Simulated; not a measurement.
Input file:

```yaml
crystal:
  lattice:
    - [4.2044720256, 0.0, 0.0]
    - [0.0, 4.2044720256, 0.0]
    - [0.0, 0.0, 4.2044720256]
  atoms:
    - { symbol: Hf, position: [0.5, 0.0, 0.0] }
    - { symbol: Hf, position: [0.0, 0.5, 0.0] }
    - { symbol: Hf, position: [0.0, 0.0, 0.5] }
    - { symbol: Au, position: [0.5, 0.5, 0.5] }
basis:
  ecutwfc: 500
kpoints:
  mp_grid: { grid: [10, 10, 10] }
hamiltonian:
  xc: r2scan
scf:
  occupations: { method: gaussian, width: 0.1 }
output:
  forces: true
  stress: true
  eigenvalues: true
  populations: true
```

It can be run as
```bash
dft run input.yaml --threads 1 --pin off --backend cpu --events-out ev --progress --plain --runs-dir out  # memory cap (--max-ram) not shown
```

Computed with DFT r2SCAN, scalar-relativistic, plane waves, PAW.

From the run's log, abridged:

```
Pseudopotentials: kind: paw
Pseudopotential: Hf, paw, valence charge 26, recommended cutoff 500 eV (meta_gga)
Pseudopotential: Au, paw, valence charge 19, recommended cutoff 500 eV (meta_gga)
Functional definition: r2SCAN
Crystal: 4 atoms, lattice volume = 74.325 Å³
Basis set: ecut = 500 eV, 1863 PW (Γ), exchange–correlation on 128×128×128 points (64 copies of the dense FFT grid, shifted against one another)
Bands: 59, of which v1, the nominal top of the filled ones, is band 49 counted from 1 (48 counted from 0)
Symmetry: 48 space group operations
Space group: Pm-3m (ITA 221), of the structure as read, at distance tolerance 4.2e-5 Å
k-points: 56 of 1000
Initial density: superposition of atomic densities (neutral atoms: chi_scale 0, normalization atom), corrected by the library's trained network
Initial wavefunctions: pseudopotential atomic-orbital guess
Functional: x = r2scan, c = r2scan; τ floored in thin density (d = 2e-4 eV/Å³)
SCF iter   1: F=—  HF=-60363.129856 eV  |F-HF|=—  |Δ(HF+E_count)|=         —  Δρ=1.13e-2  dr2=1.38e-1  dr2_τ=7.88e-2  ethr=1.77e-3  ⟨swp⟩=4.7  Hψ=9500  notcnv=0  defer=18
SCF iter   2: F=—  HF=-60363.171543 eV  |F-HF|=—  |Δ(HF+E_count)|=   4.17e-2  Δρ=4.98e-3  dr2=4.04e-2  dr2_τ=4.02e-3  ethr=1.42e-4  ⟨swp⟩=2.0  Hψ=6950  notcnv=0  defer=147
SCF iter   3: F=—  HF=-60363.167719 eV  |F-HF|=—  |Δ(HF+E_count)|=   3.82e-3  Δρ=3.72e-3  dr2=1.69e-2  dr2_τ=8.27e-4  ethr=4.17e-5  ⟨swp⟩=2.0  Hψ=4474  notcnv=0  defer=147
SCF iter   4: F=—  HF=-60363.167543 eV  |F-HF|=—  |Δ(HF+E_count)|=   1.77e-4  Δρ=1.87e-3  dr2=6.22e-3  dr2_τ=2.12e-4  ethr=1.74e-5  ⟨swp⟩=1.6  Hψ=3790  notcnv=0  defer=147
SCF iter   5: F=—  HF=-60363.166936 eV  |F-HF|=—  |Δ(HF+E_count)|=   6.07e-4  Δρ=3.93e-4  dr2=2.73e-4  dr2_τ=5.20e-6  ethr=6.41e-6  ⟨swp⟩=2.0  Hψ=3794  notcnv=0  defer=147
SCF iter   6: F=—  HF=-60363.166912 eV  |F-HF|=—  |Δ(HF+E_count)|=   2.38e-5  Δρ=8.51e-5  dr2=1.16e-5  dr2_τ=2.18e-7  ethr=2.82e-7  ⟨swp⟩=2.0  Hψ=4277  notcnv=0  defer=147
SCF iter   7: F=—  HF=-60363.166914 eV  |F-HF|=—  |Δ(HF+E_count)|=   1.85e-6  Δρ=1.55e-5  dr2=2.24e-7  dr2_τ=1.37e-8  ethr=1.20e-8  ⟨swp⟩=2.0  Hψ=5285  notcnv=0  defer=147
SCF iter   8: F=-60363.166914 eV  HF=-60363.166914 eV  |F-HF|=4.63e-9  |Δ(HF+E_count)|=   2.05e-8  Δρ=4.44e-6  dr2=1.92e-8  dr2_τ=3.07e-9  ethr=1.03e-10  ⟨swp⟩=9.1  Hψ=13967  notcnv=0
SCF 1 converged in 8 iterations: F = -60363.166914 eV  dr2 = 1.92e-8
SCF converged after 8 iterations
Free energy (F): -60363.166914 eV
Harris-Foulkes:  -60363.166914 eV  (|F-HF|=4.63e-9)
Internal energy: -60363.137080 eV  (E = F + TS)
E sigma→0 (E₀):  -60363.151997 eV
Entropy (-TS):   -0.029834 eV (-7.458 meV/atom)
Fermi energy:    22.743145 eV
--- Per-component energies (eV) ---
  E_band       = 118.775462
  E_kinetic    = 1892.506526
  E_local      = -15766.491121  (includes V_loc(G=0)·N_el)
  E_nonlocal   = -3674.964902
  E_hartree    = 7457.571224
  E_xc         = -1075.735885
  E_vxc        = -1199.108230  (∫ρ·V_xc dr)
  E_paw        = -30586.906081  (= ΣΔE_a)
  E_vpaw       = 3885.851388  (= ΣTr[D̂ρ^β])
  E_aug_tail   = 0.000727  (compensation charges beyond the density's cutoff)
  E_vtau       = 65.845637  (kinetic-family band-sum trace: ∫τ·v_τ [+ j·A + Jᵃ·Aᵃ] dr)
  E_ewald      = -18609.905810
  E_core_change = 0.788242  (= ΣΔE_core)
  E_smearing   = -0.029834  (= −TS)
--- Forces (eV/Å), atoms counted from 1 ---
  atom   1  Hf     0.00000000     0.00000000     0.00000000
  atom   2  Hf     0.00000000     0.00000000     0.00000000
  atom   3  Hf     0.00000000     0.00000000     0.00000000
  atom   4  Au     0.00000000     0.00000000     0.00000000
--- Stress (GPa, compression-positive) ---
       13.046368       0.000000       0.000000
        0.000000      13.046368       0.000000
        0.000000       0.000000      13.046368
  P = ⅓ Tr σ = 13.0464 GPa (130.464 kbar)
--- Band table (eV; the first three rows and the last of 56) ---
  k-point 0: bands = ["-85.9354", "-40.4936", "-40.3438", "-40.3438", "-36.7025", "-36.7025", "-36.7025", "-9.0227", "-9.0227", "-9.0227", "-8.4136", "-8.4136", "-8.4136", "-8.0186", "-8.0186", "-8.0186", "11.0999", "11.1205", "11.1205", "11.1205", "11.1266", "11.1266", "11.1266", "11.1556", "11.1556", "11.1556", "11.1771", "11.1771", "11.1771", "11.1889", "11.1889", "11.1889", "11.2111", "11.2111", "11.2213", "11.2213", "11.2213", "13.8673", "16.3181", "16.3181", "16.8727", "16.8727", "16.8727", "18.1210", "22.0262", "22.0262", "22.0262", "23.0548", "23.0548", "25.3110", "25.3110", "25.3110", "27.5515", "27.5515", "27.5515", "29.2468", "29.2468", "30.7188", "31.4268"]
  k-point 1: bands = ["-85.9354", "-40.4905", "-40.3471", "-40.3438", "-36.7025", "-36.7025", "-36.7025", "-9.0092", "-9.0092", "-9.0029", "-8.4188", "-8.4188", "-8.4162", "-8.0475", "-8.0291", "-8.0291", "11.1017", "11.1196", "11.1216", "11.1216", "11.1271", "11.1271", "11.1281", "11.1546", "11.1562", "11.1562", "11.1760", "11.1760", "11.1761", "11.1871", "11.1887", "11.1887", "11.2081", "11.2111", "11.2190", "11.2194", "11.2194", "14.0042", "16.3758", "16.3808", "16.8961", "16.9230", "16.9230", "18.2215", "21.9920", "22.0515", "22.0515", "22.7241", "23.1247", "24.9828", "24.9828", "25.1676", "27.4623", "27.8063", "27.8063", "28.8825", "29.2032", "30.3760", "31.0188"]
  k-point 2: bands = ["-85.9354", "-40.4813", "-40.3565", "-40.3437", "-36.7025", "-36.7025", "-36.7023", "-8.9711", "-8.9711", "-8.9447", "-8.4350", "-8.4350", "-8.4232", "-8.1296", "-8.0566", "-8.0566", "11.1069", "11.1173", "11.1243", "11.1243", "11.1287", "11.1287", "11.1326", "11.1521", "11.1581", "11.1581", "11.1729", "11.1729", "11.1735", "11.1825", "11.1882", "11.1882", "11.1999", "11.2110", "11.2127", "11.2142", "11.2142", "14.4015", "16.5298", "16.5534", "16.9588", "17.0621", "17.0621", "18.4955", "21.8399", "21.8998", "22.0822", "22.0822", "23.3404", "24.4396", "24.4396", "24.9091", "27.2496", "27.8994", "27.8994", "27.9088", "28.9173", "29.6662", "30.8369"]
  k-point 55: bands = ["-85.9353", "-40.3929", "-40.3929", "-40.3929", "-36.7033", "-36.7033", "-36.7033", "-9.3500", "-8.9573", "-8.9573", "-8.9573", "-8.0841", "-8.0841", "-8.0841", "-8.0183", "-8.0183", "11.0980", "11.0980", "11.0980", "11.1079", "11.1160", "11.1160", "11.1294", "11.1294", "11.1294", "11.1647", "11.1647", "11.1647", "11.1914", "11.1914", "11.1914", "11.2200", "11.2200", "11.2327", "11.2327", "11.2327", "11.2416", "16.4447", "16.4447", "16.4447", "16.6468", "17.7504", "17.7504", "21.0649", "21.0649", "21.0649", "22.8478", "22.8478", "22.8478", "24.1312", "24.1989", "24.1989", "24.1989", "27.0745", "27.0745", "27.0745", "28.3172", "28.3172", "30.6495"]
--- Löwdin populations: 4 sites ---
  site symbol q [e]
     0     Hf     26.0410
     1     Hf     26.0410
     2     Hf     26.0410
     3     Au     18.3568
  spilling = 0.005365 (of n_electrons = 97.000000)
```

The calculation finished and met its thresholds.

Spin–orbit coupling is left out, which can shift energies with elements as heavy as these.

Run time: the r2SCAN single point behind this (4 atoms in its input) needed 15 s of wall time on one thread (processor not recorded). The program was a development build.
